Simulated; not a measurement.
AlGaP₂:
```xyz
4
Lattice="3.8597 0.0000 0.0000 0.0000 3.8597 0.0000 0.0000 0.0000 5.4507" Properties=species:S:1:pos:R:3 pbc="T T T"
Al     1.9299     1.9299     2.7253
Ga     0.0000     0.0000     0.0000
P      0.0000     1.9299     1.3611
P      1.9299     0.0000     4.0896
```

This is the PBEsol-relaxed structure.

### Question
All from the unnamed program at the PBEsol level (PAW), unless another level is named. Predict the largest static χ(2) component.

### Answer
76 pm/V.

### Question
Next, the Born charges (a third of the trace)?

### Answer
Al +2.17, Ga +2.19, P -2.18 e.

### Question
Give the electronic dielectric constant ε∞ (DFPT).

### Answer
9.45 (xx = yy), 9.45 (zz).

Space group P-4m2. The workflow started from a Materials Project entry (that database holds measured and hypothetical structures alike); the Crystallography Open Database copy checked does not list it. With Al and Ga taken as one species the cell has the higher symmetry F-43m, so it may be an ordered model of a mixed-site phase. Its standing as an ambient phase is unchecked. Symmetry was held in the PBEsol relaxation; its stability against distortions is not shown here. Scalar-relativistic: spin–orbit coupling is off unless named, which matters more the heavier the elements.

Potentials: the later of the program's two PAW sets.
